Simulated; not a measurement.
The relaxed structure here is a generated cell of Ta2C: the first start was made by a random draw of sites in a space group, and the end was not matched to a known phase here, so it may be hypothetical. Known forms of Ta2C include space group No. 164.

One stationary structure of Ta2C. Method: PBEsol (plane waves to 420 eV, PAW, scalar-relativistic).

```xyz
3
Lattice="2.9770 0.0000 0.0000 0.0000 2.9770 0.0000 0.0000 0.0000 5.5647" Properties=species:S:1:pos:R:3 pbc="T T T"
C      1.4885     1.4885     2.7823
Ta     0.0000     0.0000     0.0000
Ta     0.0000     0.0000     2.7823
```

Q: Find the space group and the Wyckoff positions (tolerance 0.01 Å).

A: Space group P4/mmm (No. 123); a = b = 2.977 Å, c = 5.565 Å, α = β = γ = 90.00°

| atom | site | symmetry | x | y | z |
|---|---|---|---|---|---|
| C | 1d | 4/mmm | 0.5000 | 0.5000 | 0.5000 |
| Ta | 1a | 4/mmm | 0.0000 | 0.0000 | 0.0000 |
| Ta | 1b | 4/mmm | 0.0000 | 0.0000 | 0.5000 |

Q: Give the shortest distances between elements (the closest pairs, up to four, under 3.6 Å).

A: C–Ta 2.11 Å; Ta–Ta 2.78 Å; C–C 2.98 Å.

| Quantity | Value |
|---|---|
| Volume per atom | 16.44 Å³ |
| Band gap | no gap (metallic) |
| Density of states at the Fermi level | about 0.62 states/eV/atom (0.05 eV Fermi–Dirac broadening, 16×16×9 k-mesh) |

No spin polarisation in the result.

The run could not lose the symmetry of its start, so the end can be a saddle point.
